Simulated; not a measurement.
PI2 (P-1), relaxed and computed with several functionals (plane waves, PAW).

```json
[
 {"functional": "LDA", "a (Å)": "4.208", "c (Å)": "7.122", "V (Å³/atom)": "32.18", "gap (eV)": "1.32", "ΔH_f (eV/atom)": "-0.02", "electron conductivity mass (mₑ)": "0.83"},
 {"functional": "PBE", "a (Å)": "5.181", "c (Å)": "7.875", "V (Å³/atom)": "47.74", "gap (eV)": "1.94", "ΔH_f (eV/atom)": "-0.07", "electron conductivity mass (mₑ)": "1.1"},
 {"functional": "r²SCAN+D4", "a (Å)": "4.527", "c (Å)": "7.410", "V (Å³/atom)": "37.80", "gap (eV)": "1.88", "ΔH_f (eV/atom)": "-0.07", "electron conductivity mass (mₑ)": "0.98"}
]
```

Standing as an ambient phase not checked: PI2, P-1 (P on 2i, I on 2i, I on 2i). Weakly bound layers, chains or molecules computed without a dispersion correction, so cells and soft constants are ill determined: PI2, P-1 (P on 2i, I on 2i, I on 2i) with LDA; PI2, P-1 (P on 2i, I on 2i, I on 2i) with PBE. All cells were relaxed under the symmetry of their starts (and spin orders); stability against distortions was not tested throughout. Scalar-relativistic: spin–orbit coupling is off unless named, which matters more the heavier the elements.

Potentials: the later of the program's two PAW sets.

The program is a plane-wave DFT code.

Formation energies count from the lowest solids of the elements computed at the same level, not from gases.
